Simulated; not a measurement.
GeS in space group P-6m2 (No. 187; Ge on 1a, S on 1f) at seven volumes, PBE in a plane-wave PAW code, shape and atoms relaxed at each. One row is withheld.

```
V (Å³/atom)  P (GPa)
-----------  -------
18.573          4.84
19.185          2.93
19.798          1.45
20.410          0.00
21.022         -1.63
21.634             ?
22.247         -4.01
```

Task: Fit the shown pressures and predict the withheld one.

Result: P = (3/2)B₀(x^(7/2) − x^(5/2))[1 + (3/4)(B′ − 4)(x − 1)] with x = (V₀/V)^(2/3). Least squares on the six rows gives V₀ = 20.361 Å³/atom, B₀ = 49.1 GPa, B′ = 1.57. At V = 21.634, x = 0.9604 and P = -2.83 GPa. The run itself gave -2.95 GPa. The shown pressures scatter about the fitted curve by about as much as this miss, so B′ is only loosely fixed and its low value shouldn't be read as a property of the material.

A made-up cell: these elements were put on the sites of a structure type; neither database checked (COD, Materials Project) lists it. COD files the formula under space group No. 62, which is the ambient phase; this cell is a hypothetical one. The cell was relaxed with PBE under the symmetry of its start; its stability against distortions is not shown here.

Potentials: the later of the program's two PAW sets.
